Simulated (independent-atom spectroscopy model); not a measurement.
# TlIn: ion backscattering

Material: TlIn, density 9.425 g/cm³ (from a DFT-relaxed cell). Simulated ion backscattering from a thin film (Rutherford cross sections with L'Ecuyer screening, mean atomic weights, no energy loss or resonances); ideal resolution, and atoms about as light as the ion give no peak.

Conditions: 2 MeV ⁴He ions, scattering angle 165°.

```
energy (keV)  assignment  relative intensity  kinematic factor  cross section (b/sr)
        1744          In                36.8            0.8719                  3.18
        1852          Tl               100.0            0.9259                  8.64
```

Problem. How do the shares of the listed intensity compare with the atomic fractions?

Solution. Tl: 73.1 % of the intensity, 50.0 % of the atoms; In: 26.9 % of the intensity, 50.0 % of the atoms. The Rutherford cross section grows roughly as Z².
